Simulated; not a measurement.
### Question
NiSb (NiAs type, space group No. 194) is relaxed with plane-wave PAW PBE. What lattice parameters of the conventional cell result?

### Answer
a = 3.974 Å, c = 5.160 Å.

### Question
Is it a metal or does it have a gap at this level?

### Answer
No gap at this level.

Space group P6_3/mmc (NiAs type). The PBE relaxation kept the symmetry of its start. The run is not spin-polarised. Scalar-relativistic: spin–orbit coupling is off unless named, which matters more the heavier the elements.

Potentials: the later of the program's two PAW sets.
